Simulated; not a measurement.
The cell below belongs to a search over invented structures; it isn't taken from experiment.

Input and command of a plane-wave DFT calculation:

```yaml
crystal:
  lattice:
    - [-4.03658557, 4.03658557, 3.43304165]
    - [4.03658557, -4.03658557, 3.43304165]
    - [4.03658557, 4.03658557, -3.43304165]
  atoms:
    - { symbol: Nb, position: [0.25, 0.75, 0.5] }
    - { symbol: Nb, position: [0.75, 0.25, 0.5] }
    - { symbol: Te, position: [0.6715368, 0.17821366, 0.84975046] }
    - { symbol: Te, position: [0.3284632, 0.82178634, 0.15024954] }
    - { symbol: Te, position: [0.82178634, 0.6715368, 0.49332315] }
    - { symbol: Te, position: [0.17821366, 0.3284632, 0.50667685] }
    - { symbol: Te, position: [0.0, 0.0, 0.0] }
basis:
  ecutwfc: 420
kpoints:
  mp_grid: { grid: [3, 3, 3] }
hamiltonian:
  xc: pbe
scf:
  occupations: { method: gaussian, width: 0.2 }
  lower_state_search: "off"
output:
  forces: true
  stress: true
  eigenvalues: true
relax:
  adjacent_minimum: "off"
  f_tol: 0.08
  max_steps: 16
  cell: { stress_tol: 0.8 }
```

```bash
dft run input.yaml --threads 1 --pin off --max-ram 2560MiB --backend cpu --events-out ev --progress --plain --runs-dir out
```

Processor: Arm Neoverse N1, 1 thread, on a host shared with other jobs.

Question: How long does it run, and how much memory does it take?

Answer: About 110 s, peak memory 0.54 GiB. It solves 64 bands at 6 k points (after reduction by symmetry) with about 5419 plane waves (on the last cell), in 65 SCF iterations over 8 ionic steps.
